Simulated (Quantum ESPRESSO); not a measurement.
Field gradients of NaHF2 from PBE PAW (JTH datasets; density from pw.x of a modified build of Quantum ESPRESSO, gradients reconstructed from it by a script). The input of pw.x:

```
&CONTROL
  calculation = 'scf'
  prefix = 'x'
  pseudo_dir = './pseudo'
  outdir = './out'
  tprnfor = .true.
/
&SYSTEM
  ibrav = 0
  nat = 4
  ntyp = 3
  ecutwfc = 60
  ecutrho = 240
  occupations = 'fixed'
  nbnd = 16
/
&ELECTRONS
  conv_thr = 1e-11
/
ATOMIC_SPECIES
Na 22.990 Na.GGA_PBE-JTH.UPF
H 1.008 H.GGA_PBE-JTH.UPF
F 18.998 F.GGA_PBE-JTH.UPF
CELL_PARAMETERS angstrom
    1.697290104967     0.979930898996     4.570833000000
   -1.697290104967     0.979930898996     4.570833000000
    0.000000000000    -1.959861797991     4.570833000000
ATOMIC_POSITIONS crystal
Na     0.000000000000     0.000000000000     0.000000000000
H      0.500000000000     0.500000000000     0.500000000000
F      0.580005953297     0.580005953297     0.580005953297
F      0.419994046703     0.419994046703     0.419994046703
K_POINTS automatic
8 8 8 0 0 0
```
The cell was made here from a computed Materials Project entry: F3 and its equivalents moved by 0.04 Å along (0.00, 0.00, -1.00), space group kept. The parent is NaHF2 in R-3m; whether this form has been observed was not checked. Stability against distortions was not tested.

Vzz is the sum of three terms, each taken along its main axis: the smooth valence density, the ions (nucleus and frozen core) with the augmentation charges of all other spheres, and the all-electron minus smooth density in the atom's own sphere. The split hangs on the datasets.  Cores are frozen. Against all-electron runs on small test molecules, this scheme's |Vzz| missed by −3 to +1 % on H, −6 to +4 % (−29 % in KF) on F. Na had no test against all-electron runs.

| site | smooth valence density | ions and other spheres | own sphere | Vzz (a.u.) |
|---|---|---|---|---|
| Na (atom 1) | 0.111 | -0.109 | ___ | ___ |
| H (atom 2) | -2.467 | 2.636 | ___ | ___ |
| F (atoms 3, 4) | -0.132 | 0.315 | ___ | ___ |

Complete the blanks.


- Na (atom 1), own sphere: 0.031
- Na (atom 1), Vzz (a.u.): 0.033
- H (atom 2), own sphere: -0.009
- H (atom 2), Vzz (a.u.): 0.161
- F (atoms 3, 4), own sphere: 0.799
- F (atoms 3, 4), Vzz (a.u.): 0.982
